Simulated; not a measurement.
# Is this In3Cu stable against decomposition?

Computed with an electronic-structure code, DFT PBE, scalar-relativistic, plane waves, PAW. All cells share a 420 eV cutoff and Γ-centred k meshes spaced at most about 0.3 Å⁻¹ (about 0.25 or finer for metals, 2π included). No spin polarisation.

The zero of energy is the elements' standard structures at the same level; no fitted shifts are applied.

Temperature and zero-point effects are left out.

The competitors are the elements and 7 reference phases of this chemical system (from databases or known types: In2Cu, In3Cu, In3Cu7, In7Cu10, InCu, InCu2, InCu3), relaxed at the same level; some compounds that the Crystallography Open Database lists (In4Cu9) aren't among them, so the margin is a lower bound.

The candidate was reached from: random cell.

```yaml
crystal:
  lattice:
    - [-2.93673, 2.93673, 2.93673]
    - [2.93673, -2.93673, 2.93673]
    - [2.93673, 2.93673, -2.93673]
  atoms:
    - { symbol: In, position: [0.00000, 0.50000, 0.50000] }
    - { symbol: In, position: [0.50000, 0.00000, 0.50000] }
    - { symbol: In, position: [0.50000, 0.50000, 0.00000] }
    - { symbol: Cu, position: [0.00000, 0.00000, 0.00000] }
```

Question: Is it stable, and against what?

Answer: Not stable. Its formation energy is 0.275 eV/atom. The lowest competing mixture at this composition is this:

| phase | space group | source | share of atoms | ΔE_f (eV/atom) |
| --- | --- | --- | --- | --- |
| In | - | element | 0.5750 | -0.0017 |
| In7Cu10 | C2/m (No. 12) | Materials Project | 0.4250 | -0.012 |

The lowest database cell of In (-0.0017) lies slightly below the reference, hence the non-zero entry.

The mixture lies at -0.006 eV/atom, and the candidate lies at least 0.28 eV/atom above it. The candidate matches no cell in the subsets of the Crystallography Open Database and the Materials Project at hand. The margin is far too high for a likely synthesis.
